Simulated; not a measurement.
Question: Monolayer Hf₂NTe₂ (M2XT2 MXene (fcc sites)-type, P-3m1 in the vacuum cell, 5 atoms) is relaxed with plane-wave PAW PBE. What in-plane lattice and thickness result?

Answer: a = 3.496 Å; 6.49 Å between the outermost nuclei.

Electronic character: metallic. Work function: 4.49 eV. Highest zone-centre frequency: 432 cm^-1. Dynamical stability at Γ: no clearly imaginary mode.

The layer was typed in or built on a layer type; whether it exists free-standing was not checked. The cell was relaxed with PBE under the symmetry of its start. The workflow began spin-polarised and lost its moments. As this level gives no gap, phonon frequencies hold no LO–TO term and depend on the k-mesh and smearing (Fermi–Dirac, 0.1 eV here). Scalar-relativistic: spin–orbit coupling is off unless named, which matters more the heavier the elements.

Potentials: the later of the program's two PAW sets.
